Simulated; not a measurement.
## SnGe: computed property card

SnGe:
```
CELL_PARAMETERS angstrom
      3.82496     0.00000     0.00000
     -1.91248     3.31251     0.00000
      0.00000     0.00000     3.71085
ATOMIC_POSITIONS crystal
  Sn 0.00000 0.00000 0.00000
  Ge 0.66667 0.33333 0.50000
```

Space group P-6m2 (No. 187); conventional cell a = b = 3.8250 Å, c = 3.7109 Å, α = β = 90.00°, γ = 120.00°.

Method: plane-wave PAW PBEsol. Structure relaxed to zero pressure with the same functional. Other levels are named where they apply.

### Cell and energy

```json
{
  "volume_per_atom": "23.51 Å³",
  "density": "6.76 g/cm³",
  "Formation energy from the elements (no fitted shifts)": "0.18 eV/atom"
}
```

### Electronic structure

```json
{
 "electronic_character": "metallic (no gap)",
 "Density of states at the Fermi level": "0.49 states/eV per atom (mean over ±0.08 eV)",
 "Gap with spin–orbit coupling": "none (metallic)"
}
```

### Mechanics

```json
{
  "Elastic constants (relaxed ions, GPa)": "C11 = 67.8, C12 = 45.7, C13 = 54.4, C33 = 107, C44 = 32.3",
  "mechanical_stability": "stable (all eigenvalues of C positive)",
  "hill_bulk_and_shear_moduli": "58.9 and 18.8 GPa",
  "Young's modulus": "50.9 GPa",
  "Poisson's ratio": "0.36",
  "debye_temperature_from_the_elastic_constants": "195 K"
}
```

### Phonons

```json
{
 "highest_zone_centre_frequency": "141 cm⁻¹",
 "zone_centre_stability": "no imaginary mode at Γ"
}
```

A made-up cell: these elements were put on the sites of a structure type; neither database checked (COD, Materials Project) lists it. Its standing as an ambient phase is unchecked. The PBEsol relaxation kept the symmetry of its start. As this level gives no gap, shear constants depend on the k-mesh and smearing (Fermi–Dirac, 0.1 eV here). As this level gives no gap, phonon frequencies hold no LO–TO term and depend on the k-mesh and smearing (Fermi–Dirac, 0.1 eV here). On the denser mesh and wider smearing of the elastic run this cell carries a stress of 0.4 GPa. The references are the lowest solids computed at this level, not always the standard phases. Scalar-relativistic: spin–orbit coupling is off unless named, which matters more the heavier the elements.

Potentials: the earlier of the program's two PAW sets. The files were generated under PBE; for other functionals the program regenerates the frozen cores, and for LDA and PBEsol the local potential too.
